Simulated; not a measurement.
BaAlSiH in space group P3m1 (No. 156; Ba on 1a, Al on 1c, Si on 1b, H on 1c) under volume change, the unnamed program at the PBE level (PAW), shape and atoms relaxed at each volume.

| V (Å³/atom) | E − E(relaxed) (meV/atom) | P (GPa) |
|---|---|---|
| 19.264 | ___ | ___ |
| 19.899 | 12.2 | 3.23 |
| 20.534 | 2.9 | 1.50 |
| 21.169 | 0.0 | 0.00 |
| 21.805 | 2.7 | -1.31 |
| 22.440 | ___ | ___ |
| 23.075 | 21.7 | -3.41 |

**Question.** Complete the blanks.

**Answer.** 
- 19.264, E − E(relaxed) (meV/atom): 28.8
- 19.264, P (GPa): 5.22
- 22.440, E − E(relaxed) (meV/atom): 10.1
- 22.440, P (GPa): -2.43

**Question.** What does a third-order Birch–Murnaghan fit give for V₀, B₀ and B′?

**Answer.** V₀ = 21.17 Å³/atom, B₀ = 46.5 GPa, B′ = 3.7.

The workflow started from a Materials Project entry (that database holds measured and hypothetical structures alike); the Crystallography Open Database copy checked does not list it. Its standing as an ambient phase is unchecked. The cell was relaxed with PBE under the symmetry of its start; whether a distortion lowers the energy is not shown. Spin–orbit coupling is left out wherever it is not named.

Potentials: the later of the program's two PAW sets.
